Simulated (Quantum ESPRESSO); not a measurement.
# Kohn-Sham bands of HgI$_{2}$ (P4₂/nmc)

```xyz
6
Lattice="4.4604 0.0000 0.0000 0.0000 4.4604 0.0000 0.0000 0.0000 12.8676" Properties=species:S:1:pos:R:3 pbc="T T T"
Hg     0.0000     0.0000     6.4338
Hg     2.2302     2.2302     0.0000
I      2.2302     0.0000     1.7603
I      2.2302     0.0000    -4.6735
I      0.0000     2.2302     4.6735
I      0.0000     2.2302    -1.7603
```

Structure: Materials Project mp-23192, symmetrised, not relaxed again. COD (Crystallography Open Database) has the formula in 4 space groups, this one among them (matched by group alone). Computed values, not measurements, from PBE: Quantum ESPRESSO (norm-conserving PseudoDojo potentials, cutoff 56 Ry, no spin polarisation, no spin-orbit coupling) on a Γ-centred 6×6×4 mesh, then Wannier90. Density: 8×8×4 mesh, cold smearing 0.01 Ry. The cell is built of weakly bound layers, chains or molecules. Database cells relaxed without dispersion often hold them too far apart, which can enlarge gaps and weakens couplings between them; spacing and stacking were not compared with the measured crystal. Spin-orbit coupling is left out although heavy elements are present.

Energies are relative to the valence-band maximum; weights are on the orthonormalised atomic waves of the pseudopotential files, averaged over the group. 68 electrons a cell are treated as valence.

```json
[
 {"bands": "1–2", "from (eV)": "-114.10", "to (eV)": "-114.10", "filling": "filled", "weight on atomic waves": "(withheld)"},
 {"bands": "3–8", "from (eV)": "-62.45", "to (eV)": "-62.43", "filling": "filled", "weight on atomic waves": "(withheld)"},
 {"bands": "9–12", "from (eV)": "-12.08", "to (eV)": "-11.59", "filling": "filled", "weight on atomic waves": "(withheld)"},
 {"bands": "13–22", "from (eV)": "-6.21", "to (eV)": "-5.73", "filling": "filled", "weight on atomic waves": "(withheld)"},
 {"bands": "23–24", "from (eV)": "-4.53", "to (eV)": "-3.46", "filling": "filled", "weight on atomic waves": "(withheld)"},
 {"bands": "25–34", "from (eV)": "-2.49", "to (eV)": "0.00", "filling": "filled", "weight on atomic waves": "(withheld)"},
 {"bands": "35–36", "from (eV)": "1.18", "to (eV)": "2.81", "filling": "empty", "weight on atomic waves": "(withheld)"}
]
```

Question: Which atomic shells make up each group?

Answer: 
- 1–2, weight on atomic waves: Hg 5s 100 %
- 3–8, weight on atomic waves: Hg 5p 100 %
- 9–12, weight on atomic waves: I 5s 93 %
- 13–22, weight on atomic waves: Hg 5d 94 %, I 5p 5 %
- 23–24, weight on atomic waves: I 5p 49 %, Hg 6s 40 %, I 5s 5 %
- 25–34, weight on atomic waves: I 5p 93 %, Hg 5d 4 %
- 35–36, weight on atomic waves: I 5p 48 %, Hg 6s 45 %

The Kohn-Sham gap over both meshes and the path is 1.18 eV.
